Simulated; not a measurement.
An input:

Input:
```yaml
crystal:
  lattice:
    - [3.815730055, 0.0, 0.0]
    - [-1.9078650275, 3.3045191617, 0.0]
    - [0.0, 0.0, 18.2341217644]
  atoms:
    - { symbol: Ga, position: [0.3333333333, 0.6666666667, 0.1822990532] }
    - { symbol: Ga, position: [0.6666666667, 0.3333333333, 0.8177009468] }
    - { symbol: Ga, position: [0.6666666667, 0.3333333333, 0.6822990532] }
    - { symbol: Ga, position: [0.3333333333, 0.6666666667, 0.3177009468] }
    - { symbol: Se, position: [0.3333333333, 0.6666666667, 0.6180433056] }
    - { symbol: Se, position: [0.6666666667, 0.3333333333, 0.3819566944] }
    - { symbol: Se, position: [0.6666666667, 0.3333333333, 0.1180433056] }
    - { symbol: Se, position: [0.3333333333, 0.6666666667, 0.8819566944] }
kpoints:
  mp_grid: { grid: [8, 8, 2] }
  band_path:
    path:
      - [[0.0, 0.0, 0.0], [0.5, 0.0, 0.0], [0.3333333333, 0.3333333333, 0.0], [0.0, 0.0, 0.0], [0.0, 0.0, 0.5], [0.5, 0.0, 0.5], [0.3333333333, 0.3333333333, 0.5], [0.0, 0.0, 0.5]]  # Γ-M-K-Γ-A-L-H-A
      - [[0.5, 0.0, 0.5], [0.5, 0.0, 0.0]]  # L-M
      - [[0.3333333333, 0.3333333333, 0.5], [0.3333333333, 0.3333333333, 0.0]]  # H-K
      - [VBM, CBM]
    npoints: 12
basis: { xc_grid: 2 }
hamiltonian:
  xc: pbe
  pseudopotentials: { paw: { folder: ./paw }, kind: paw }
scf:
  n_extra_bands: 16
  convergence: { dr2_threshold: 0.0000000001 }
  occupations: { method: fixed }
checkpoint: { write: static.run }
output:
  forces: true
  stress: true
  eigenvalues: true
  cutoff_correction: 700 eV
  dos:
    e_range: [-15.0, 12.0]
    de: 0.05
    nscf_kmesh: { grid: [13, 13, 3] }
    projected: { site_lists: { cell: [Ga, Se] } }
```

Task: How many symmetry operations and irreducible k-points will the run report?

Result: 24 operations, 20 of 128 k-points.

Task: With a cutoff of 420 eV, how many plane waves at Γ?

Result: 4489.

It took very roughly 3 core-minutes on shared server cores.

Space group P6_3/mmc. Symmetry was held in the PBE relaxation. The volume lies over 15 % above that of the usual cell of this phase: another minimum, or an error of the functional. A crystal of weakly bound layers computed without a dispersion correction: the cell and the soft elastic constants depend strongly on that.

Potentials: the earlier of the program's two PAW sets.

The program is a plane-wave DFT code.
